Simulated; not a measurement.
Infrared lines of transverse zone-centre modes from LDA in a plane-wave PAW code:

```csv
ω (cm⁻¹),relative intensity
169,64
176,17
179,3.2
197,76
236,100
481,9.8
485,15
510,18
```

**Question.** Which compound is it?
A) AlNi, CsCl type
B) BaTiO3, Amm2 (Ba on 2a, Ti on 2b, O on 4e, O on 2a)
C) SnS, Pnma (Sn on 4c, S on 4c)

**Answer.** B, BaTiO3, Amm2 (Ba on 2a, Ti on 2b, O on 4e, O on 2a)

This is a known low-temperature phase of the composition, computed here at zero pressure and temperature. The cell was relaxed with LDA under the symmetry of its start. At this level the phase is dynamically unstable (imaginary phonons). No spin polarisation was allowed. Scalar-relativistic: spin–orbit coupling is off unless named, which matters more the heavier the elements.

Potentials: the earlier of the program's two PAW sets. The files were generated under PBE; for other functionals the program regenerates the frozen cores, and for LDA and PBEsol the local potential too.
